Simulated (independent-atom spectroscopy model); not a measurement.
**Cs₂Se₃: photoelectron survey**

Material: Cs₂Se₃, density 4.41 g/cm³ (from a cell in the Crystallography Open Database). Simulated survey. Each area is atoms × Dirac-Hartree-Slater cross section × dipole angular factor (unpolarised light) × TPP-2M mean free path, with flat transmission and tabulated elemental binding energies, so there are no chemical shifts. The TPP-2M gap parameter is set to 0, which shortens the paths if the solid is an insulator. Listed are full shells bound by more than 14 eV, with kinetic energy above 150 eV and area above 1 % of the strongest (a doublet is listed only if both partners pass the cuts on binding and kinetic energy, and then whole if its stronger partner passes 1 %); Auger lines and the 2s levels of N, O and F are left out, and shallow levels are bands in real solids.

Conditions: photon energy 1486.7 eV, 45° between source and analyser.

```
binding energy (eV)  assignment  relative intensity
               22.7       Cs 5s                 1.1
               54.6    Se 3d5/2                14.1
               55.5    Se 3d3/2                 9.7
               77.5    Cs 4d5/2                20.6
               79.8    Cs 4d3/2                14.3
              160.7    Se 3p3/2                27.3
              161.3    Cs 4p3/2                15.3
              166.5    Se 3p1/2                14.2
              172.4    Cs 4p1/2                 7.5
              229.6       Se 3s                11.8
              232.3       Cs 4s                 5.9
              726.6    Cs 3d5/2               100.0
              740.5    Cs 3d3/2                68.4
             1003.0    Cs 3p3/2                34.4
             1071.0    Cs 3p1/2                14.5
             1211.0       Cs 3s                 7.0
```

Question: How do the shares of the listed intensity compare with the atomic fractions?

Answer: Cs: 78.9 % of the intensity, 40.0 % of the atoms; Se: 21.1 % of the intensity, 60.0 % of the atoms. Subshell cross sections and mean free paths differ from peak to peak.
